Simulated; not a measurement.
Is this Sr₃Cd stable against decomposition?

All numbers below come from DFT PBE, scalar-relativistic, plane waves, PAW. Settings: cutoff 420 eV, Γ-centred meshes spaced at most about 0.3 Å⁻¹, and about 0.25 Å⁻¹ or finer for metals (2π included), Gaussian smearing. No spin polarisation.

Formation energies are uncorrected and refer to the elements' standard structures at the same level.

These are static total energies at zero pressure.

The competitors are the elements and 4 reference phases of this chemical system (from databases or known types: Sr5Cd3, SrCd, SrCd11, SrCd2), relaxed at the same level; other known phases may be missing.

The candidate was reached from: Dy3Al type (Pm-3m).

```cif
data_structure
_symmetry_space_group_name_H-M 'Pm-3m'
_symmetry_Int_Tables_number 221
_cell_length_a 5.5583
_cell_length_b 5.5583
_cell_length_c 5.5583
_cell_angle_alpha 90.000
_cell_angle_beta 90.000
_cell_angle_gamma 90.000
_cell_volume 171.73
loop_
_atom_site_label
_atom_site_type_symbol
_atom_site_symmetry_multiplicity
_atom_site_Wyckoff_symbol
_atom_site_fract_x
_atom_site_fract_y
_atom_site_fract_z
_atom_site_occupancy
Sr1 Sr 3 c 0.00000 0.50000 0.50000 1
Cd1 Cd 1 a 0.00000 0.00000 0.00000 1
```

The lowest competing mixture at this composition:

| phase | space group | source | share of atoms | ΔE_f (eV/atom) |
| --- | --- | --- | --- | --- |
| Sr | - | element | 0.5000 | 0.000 |
| SrCd | Pm-3m (No. 221) | COD | 0.5000 | -0.338 |

Question: What are the hull's energy here, the candidate's formation energy and its margin?

Answer: The hull lies at -0.169 eV/atom, the weighted sum of the last column. The candidate has -0.048 eV/atom, which is 121 meV/atom above it. The candidate matches no cell in the subsets of the Crystallography Open Database and the Materials Project at hand. It is metastable at best. Whether it is a true minimum wasn't tested by phonons. It has the Cu3Au (L1_2) type.
